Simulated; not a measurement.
Data:

CaF₂:
```xyz
3
Lattice="0.0000 2.7203 2.7203 2.7203 0.0000 2.7203 2.7203 2.7203 0.0000" Properties=species:S:1:pos:R:3 pbc="T T T"
Ca     0.0000     0.0000     0.0000
F      4.0804     4.0804     4.0804
F      1.3601     1.3601     1.3601
```

This is the r²SCAN-relaxed structure.

Question: All from DFT-r²SCAN with PAW potentials, unless another level is named. Estimate the Bader charges.

Answer: Ca +1.69, F -0.85 e.

Space group Fm-3m (fluorite). The r²SCAN relaxation kept the symmetry of its start.

Potentials: the earlier of the program's two PAW sets. The files were generated under PBE; for other functionals the program regenerates the frozen cores, and for LDA and PBEsol the local potential too.
